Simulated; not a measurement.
SnSe:
```yaml
crystal:
  lattice:
    - [2.14701, -6.00800, 0.00000]
    - [2.14701, 6.00800, 0.00000]
    - [0.00000, 0.00000, 4.29872]
  atoms:
    - { symbol: Sn, position: [0.12889, 0.87111, 0.75000] }
    - { symbol: Sn, position: [0.87111, 0.12889, 0.25000] }
    - { symbol: Se, position: [0.35665, 0.64335, 0.75000] }
    - { symbol: Se, position: [0.64335, 0.35665, 0.25000] }
```

This is the PBE-relaxed structure. Cartesian axes are those of the cell as given.

### Question
All from PBE in a plane-wave PAW code, unless another level is named. Estimate the electron effective mass.

### Answer
0.080, 1.0, 3.6 mₑ (principal values).

### Question
Predict the smallest direct gap on the standard path.

### Answer
0.39 eV.

### Question
What about the formation energy from the elements (no fitted shifts)?

### Answer
-0.43 eV/atom.

### Question
Give the band gap.

### Answer
0.31 eV (indirect).

### Question
Next, the valence-band maximum?

### Answer
on the T–Y line, 30 % of the way from T (k = -0.500, -0.500, 0.348).

### Question
And the weight of the conduction-edge state by species (Voronoi cells)?

### Answer
Sn 78 %, Se 22 %.

Space group Cmcm. This is a known high-temperature phase of the composition, computed here at zero pressure and temperature. The cell was relaxed with PBE under the symmetry of its start; whether a distortion lowers the energy is not shown. A crystal of weakly bound layers computed without a dispersion correction: the cell and the soft elastic constants depend strongly on that. The references are the lowest solids computed at this level, not always the standard phases. Spin–orbit coupling is left out wherever it is not named.

Potentials: the later of the program's two PAW sets.
